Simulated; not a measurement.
Polymorphs of Sn, each relaxed with the unnamed program at the r²SCAN level (PAW):

A: diamond (Fd-3m)
a = 6.5681 Å, b = 6.5681 Å, c = 6.5681 Å, α = 90.00°, β = 90.00°, γ = 90.00°

```
atom  site  symmetry       x       y       z
----  ----  --------  ------  ------  ------
Sn      8a      -43m  0.0000  0.0000  0.0000
```

B: I4/mmm
a = b = 8.0252 Å, c = 4.6566 Å, α = β = γ = 90.00°

| atom | site | symmetry | x | y | z |
|---|---|---|---|---|---|
| Sn | 8h | m.2m | 0.1787 | 0.1787 | 0.0000 |

Task: Put the candidates in order of energy per atom at 0 K, lowest first, for r²SCAN.

Result: A (+0 meV/atom), B (+82 meV/atom)

Not the usual ambient phase: A; B. B is a hypothetical cell, made by putting tin on the sites of another structure type. All cells were relaxed under the symmetry of their starts (and spin orders); stability against distortions was not tested throughout. Spin–orbit coupling is left out wherever it is not named.

Energies hold the estimated change up to a 700 eV cutoff; steps of a few meV lie near the error of the meshes.

Potentials: the earlier of the program's two PAW sets.
